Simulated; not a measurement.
Rb₂TlSbF₆: zone-centre modes

Level of theory: DFT PBE, scalar-relativistic, plane waves, PAW. The runs took a 420 eV cutoff, a Γ-centred 4×4×4 mesh and Gaussian smearing (0.05 eV). Spin–orbit coupling is left out, which can shift energies with elements as heavy as these. No spin polarisation.

Reference structure (relaxed at this level; it needn't be the usual structure):

```
Rb Tl Sb F
1.0
     0.00000    4.87610    4.87610
     4.87610    0.00000    4.87610
     4.87610    4.87610    0.00000
Rb Tl Sb F
2 1 1 6
Direct
  0.75000 0.75000 0.75000
  0.25000 0.25000 0.25000
  0.50000 0.50000 0.50000
  0.00000 0.00000 0.00000
  0.77360 0.22640 0.22640
  0.22640 0.22640 0.77360
  0.22640 0.77360 0.77360
  0.22640 0.77360 0.22640
  0.77360 0.22640 0.77360
  0.77360 0.77360 0.22640
```

Harmonic modes by finite displacements of 0.02 Å, without the LO–TO term.

Question: At this geometry, is the structure stable against these modes?

Answer: No: 9 modes are unstable, the strongest at 96i cm⁻¹.

Question: List the wavenumbers in cm⁻¹.

Answer: 96i, 96i, 96i, 86i, 86i, 86i, 27i, 27i, 27i, 0, 0, 0, 29, 29, 29, 34, 34, 34, 77, 77, 77, 144, 144, 144, 229, 229, 229, 321, 321, 426.

Cost: 1 run of about 2.9 core-minutes, on Intel Xeon Processor @ 2.50GHz (Skylake/Cascade Lake) (shared hosts).